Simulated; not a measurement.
Zn$_{4}$TeS$_{3}$ in space group P-4m2 (No. 115; Pearson symbol tP8) at seven volumes, plane-wave PAW PBE, shape and atoms relaxed at each. One row is withheld.

```tsv
V (Å³/atom)	P (GPa)	gap on the k-mesh (eV)
20.294	7.09	1.32
20.963	?	?
21.632	1.99	1.10
22.301	0.00	1.00
22.970	-1.68	0.90
23.639	-3.11	0.81
24.308	-4.32	0.72
```

Fit the shown pressures and predict the withheld one.

Third-order Birch–Murnaghan: P = (3/2)B₀(x^(7/2) − x^(5/2))[1 + (3/4)(B′ − 4)(x − 1)] with x = (V₀/V)^(2/3). Least squares on the six rows gives V₀ = 22.302 Å³/atom, B₀ = 60.81 GPa, B′ = 4.48. At V = 20.963, x = 1.0421 and P = 4.33 GPa. The run itself gave 4.33 GPa.

Do the same for the gap.

A parabola in y = ln(V/V₀) gives E_g = 1.00 + (-3.3)y + (1)y² eV; at y = -0.0619 that is 1.21 eV. The run gave 1.21 eV.

The start of the workflow was typed in or built on a structure type; neither database checked (COD, Materials Project) lists it. Whether it is the stable phase at ambient conditions was not checked. The PBE relaxation kept the symmetry of its start; its stability against distortions is not shown here. Scalar-relativistic: spin–orbit coupling is off unless named, which matters more the heavier the elements.

Potentials: the earlier of the program's two PAW sets.
